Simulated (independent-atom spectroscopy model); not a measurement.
Photoelectron survey of Ru

Material: Ru, density 12.41 g/cm³ (nominal value). Simulated survey. Each area is atoms × Dirac-Hartree-Slater cross section × dipole angular factor (unpolarised light) × TPP-2M mean free path, with flat transmission and tabulated elemental binding energies, so there are no chemical shifts. The TPP-2M gap parameter is set to 0, which shortens the paths if the solid is an insulator. Listed are full shells bound by more than 14 eV, with kinetic energy above 150 eV and area above 1 % of the strongest (a doublet is listed only if both partners pass the cuts on binding and kinetic energy, and then whole if its stronger partner passes 1 %); Auger lines and the 2s levels of N, O and F are left out, and shallow levels are bands in real solids.

Input settings:

```yaml
task: "xps"
elements: ["Ru"]
counts: [1]
density: 12.41   # g/cm^3
photon_energy: 1486.7   # eV
source_analyser_angle: 54.7   # deg
valence_electrons: 8
tpp_gap_parameter: 0.0   # eV
```

Conditions: photon energy 1486.7 eV, 54.7° between source and analyser.

| binding energy (eV) | assignment | relative intensity |
| --- | --- | --- |
| 43.2 | Ru 4p3/2 | 16.6 |
| 46.3 | Ru 4p1/2 | 8.6 |
| 75.0 | Ru 4s | 8.1 |
| 280.0 | Ru 3d5/2 | 100.0 |
| 284.2 | Ru 3d3/2 | 68.8 |
| 461.5 | Ru 3p3/2 | 83.6 |
| 483.3 | Ru 3p1/2 | 41.6 |
| 586.1 | Ru 3s | 29.4 |
